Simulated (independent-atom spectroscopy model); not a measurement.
**X-ray reflectivity of Ru / InP**

Model calculation of the specular X-ray reflectivity by Parratt recursion with Névot-Croce roughness and Henke factors; no beam divergence or background; θ is the grazing angle of incidence, not 2θ. Photon energy 17479.3 eV; layers from the top.

| layer | density (g/cm³) | thickness (nm) | roughness of its top (nm) |
| --- | --- | --- | --- |
| Ru | 11.78 | 7.16 | 0.94 |
| InP | 4.81 | substrate | 0.12 |

```csv
θ (°),log₁₀ R
0.1,-0.01
0.15,-0.07
0.2,-0.27
0.25,-0.71
0.3,-1.56
0.35,-4.08
0.4,-2.52
0.45,-2.41
0.5,-2.69
0.55,-3.27
0.6,-3.91
0.65,-3.71
0.7,-3.61
0.75,-3.73
0.8,-3.97
0.85,-4.18
0.9,-4.27
0.95,-4.32
1,-4.40
1.05,-4.50
1.1,-4.60
1.15,-4.69
1.2,-4.77
1.25,-4.85
1.3,-4.92
1.35,-5.00
1.4,-5.07
1.45,-5.14
1.5,-5.21
1.55,-5.28
1.6,-5.34
1.65,-5.41
1.7,-5.47
1.75,-5.53
1.8,-5.59
1.85,-5.65
1.9,-5.71
1.95,-5.76
2,-5.82
2.05,-5.87
```

The reflectivity stays below one half from 0.25° on. Away from its ends the grid shows 2 minima deeper than 0.02 in log₁₀ R, and log₁₀ R is -5.9 at 2.05°.
